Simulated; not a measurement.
HfAs$_{4}$Ge$_{2}$:
```
CELL_PARAMETERS angstrom
      3.82553     0.00000     0.00000
     -1.91276     3.31301     0.00000
      0.00000     0.00000    46.00000
ATOMIC_POSITIONS crystal
  As 0.33333 0.66667 0.39192
  Ge 0.66667 0.33333 0.41546
  As 0.66667 0.33333 0.46733
  Hf 0.00000 0.00000 0.50000
  As 0.33333 0.66667 0.53267
  Ge 0.33333 0.66667 0.58454
  As 0.66667 0.33333 0.60808
```
Free-standing layer in the xy plane with vacuum along z and no interaction between images.

Relaxed with r²SCAN+D4. Special points in fractions of this cell's reciprocal vectors: Γ (0.000, 0.000, 0.000); M (0.500, 0.000, 0.000); K (0.333, 0.333, 0.000).

List the band energies nearest the Fermi level at these points for DFT-r²SCAN+D4 with PAW potentials.

In eV from the Fermi level; about four levels below and three above (degenerate sets whole), none deeper than 8.9 eV; points with the same levels are listed once.

```json
[
 {"k": "Γ", "below": "-1.55 -1.55 -1.46 -1.42 -1.42", "above": "0.31 0.65 0.65"},
 {"k": "M", "below": "-2.11 -1.58 -0.77 -0.26", "above": "0.86 1.29 1.87"},
 {"k": "K", "below": "-3.63 -3.63 -2.06 -2.06 -1.96", "above": "1.31 1.31 1.85"}
]
```

Space group P-3m1 (MA2Z4 (octahedral core, outer Z over the far inner Z)-type). The layer was typed in or built on a layer type; whether it exists free-standing was not checked. Symmetry was held in the r²SCAN+D4 relaxation; whether a distortion lowers the energy is not shown. The run is not spin-polarised. Spin–orbit coupling is left out wherever it is not named.

Potentials: the later of the program's two PAW sets.
